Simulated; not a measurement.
Al₂Au (MoSi2 or CaC2 type), relaxed and computed with several functionals (plane waves, PAW).

| functional | a (Å) | c (Å) | V (Å³/atom) | ΔH_f (eV/atom) | B₀ by P(V) fit (GPa) |
|---|---|---|---|---|---|
| r²SCAN | 3.636 | 7.654 | 16.87 | -0.18 | 95.9 |
| PBEsol | … | … | … | … | … |
| PBE | 3.668 | 7.716 | 17.30 | -0.20 | 88.0 |

### Question
What belongs in the gaps?

### Answer

- PBEsol, a (Å): 3.616
- PBEsol, c (Å): 7.664
- PBEsol, V (Å³/atom): 16.70
- PBEsol, ΔH_f (eV/atom): -0.21
- PBEsol, B₀ by P(V) fit (GPa): 101

Constructed cells (a structure type filled with these elements, in neither database checked): Al2Au, MoSi2 or CaC2 type. All cells were relaxed under the symmetry of their starts (and spin orders); stability against distortions was not tested throughout. Spin–orbit coupling is left out wherever it is not named.

Potentials: the earlier of the program's two PAW sets. The files were generated under PBE; for other functionals the program regenerates the frozen cores, and for LDA and PBEsol the local potential too.

The program is a plane-wave DFT code.

Formation energies count from the lowest solids of the elements computed at the same level, not from gases.
